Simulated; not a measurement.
Relaxation of Ti₂SiSn₃

These are results of an electronic-structure code, DFT PBE, scalar-relativistic, plane waves, PAW, not measurements. Run with 420 eV cutoff, 8×6×6 k-mesh, Gaussian smearing of 0.10 eV, no spin polarisation.

What was changed: 6 of 8 Si sites taken by Sn, cell and atoms relaxed.

Command:

```bash
dft run input.yaml --threads 2 --pin off --max-ram 5120MiB --backend cpu --events-out ev --progress --plain --runs-dir out
```

Input:

```yaml
crystal:
  lattice:
    - [5.4054295008, 0.0, 0.0]
    - [0.0, -4.5672681393, 4.7068449448]
    - [0.0, -4.5672681393, -4.7068449448]
  atoms:
    - { symbol: Ti, position: [0.25, 0.5, 0.0] }
    - { symbol: Ti, position: [0.75, 0.0, 0.5] }
    - { symbol: Ti, position: [0.0, 0.5, 0.5] }
    - { symbol: Ti, position: [0.5, 1.0, 0.0] }
    - { symbol: Si, position: [0.75, 0.6724377738, 0.1724377738] }
    - { symbol: Sn, position: [0.25, 0.1724377738, 0.6724377738] }
    - { symbol: Si, position: [0.75, 0.3275622262, 0.8275622262] }
    - { symbol: Sn, position: [0.25, 0.8275622262, 0.3275622262] }
    - { symbol: Sn, position: [0.0, 0.8275622262, 0.8275622262] }
    - { symbol: Sn, position: [0.5, 0.3275622262, 0.3275622262] }
    - { symbol: Sn, position: [0.0, 0.1724377738, 0.1724377738] }
    - { symbol: Sn, position: [0.5, 0.6724377738, 0.6724377738] }
basis:
  ecutwfc: 420
kpoints:
  mp_grid: { grid: [8, 6, 6] }
hamiltonian:
  xc: pbe
scf:
  occupations: { method: gaussian, width: 0.1 }
output:
  forces: true
  stress: true
  eigenvalues: true
relax:
  adjacent_minimum: "off"
  f_tol: 0.015
  max_steps: 60
  cell: { stress_tol: 0.15 }
```

F is the free energy. Steps run on the plane waves of an earlier cell, but the last one, and at times one on the way, on a freshly chosen basis, so a repeated geometry can differ a little in energy.

At step 2 the energy rises: a step can overshoot before the optimiser corrects it.

Steps:

| step | F − F(1) (eV) | largest force component (eV/Å) | V (Å³/atom) | P (GPa) |
| --- | --- | --- | --- | --- |
| 1 | 0.0000 | 0.832 | 19.367 | 1.28 |
| 2 | 0.1675 | 0.943 | 19.915 | -0.22 |
| 3 | -0.2730 | 0.150 | 19.762 | -0.67 |
| 4 | -0.2929 | 0.059 | 19.647 | 0.04 |
| 5 | -0.2976 | 0.017 | 19.666 | 0.14 |
| 6 | -0.2979 | 0.010 | 19.692 | 0.03 |
| 7 | -0.2989 | 0.010 | 19.692 | 0.03 |

Relaxed structure:

```cif
data_structure
_symmetry_space_group_name_H-M 'P 1'
_symmetry_Int_Tables_number 1
_cell_length_a 5.4856
_cell_length_b 6.5637
_cell_length_c 6.5637
_cell_angle_alpha 90.823
_cell_angle_beta 90.000
_cell_angle_gamma 90.000
_cell_volume 236.30
loop_
_atom_site_label
_atom_site_type_symbol
_atom_site_fract_x
_atom_site_fract_y
_atom_site_fract_z
_atom_site_occupancy
Ti1 Ti 0.25000 0.50000 0.00000 1
Ti2 Ti 0.75000 0.00000 0.50000 1
Ti3 Ti 0.97649 0.50000 0.50000 1
Ti4 Ti 0.52351 0.00000 0.00000 1
Si1 Si 0.75000 0.68628 0.18628 1
Sn1 Sn 0.25000 0.17584 0.67584 1
Si2 Si 0.75000 0.31372 0.81372 1
Sn2 Sn 0.25000 0.82416 0.32416 1
Sn3 Sn 0.99177 0.81835 0.83649 1
Sn4 Sn 0.50823 0.33649 0.31835 1
Sn5 Sn 0.99177 0.18165 0.16351 1
Sn6 Sn 0.50823 0.66351 0.68165 1
```

Symmetry: C222, No. 21, orthorhombic system. Conventional cell: a = 9.216 Å, b = 9.349 Å, c = 5.486 Å, α = 90.00°, β = 90.00°, γ = 90.00°. Ti (site symmetry 222) has 6 Sn at 2.75 to 2.99 Å as nearest neighbours. Ti (site symmetry 222) is surrounded by 8 Sn at 2.85 to 3.19 Å and 2 Si at 2.89 Å. Ti (site symmetry 2) is surrounded by 2 Si at 2.71 Å and 6 Sn at 2.86 to 3.02 Å. Around Si (site symmetry 2) lie 3 Ti at 2.71 to 2.89 Å and 4 Sn at 2.80 to 3.02 Å. Sn (site symmetry 2) has 5 Ti at 2.86 to 3.19 Å and 3 Sn at 2.95 to 3.24 Å and 2 Si at 3.02 Å as nearest neighbours. Sn (site symmetry 1) has 4 Ti at 2.75 to 3.02 Å and 1 Si at 2.80 Å and 2 Sn at 2.95 to 3.01 Å as nearest neighbours.

The run converged. Time: 6.3 min on 2 threads of Oxide Virtual Turin-like Processor (Zen 5), on a shared host, peak memory 1.2 GiB.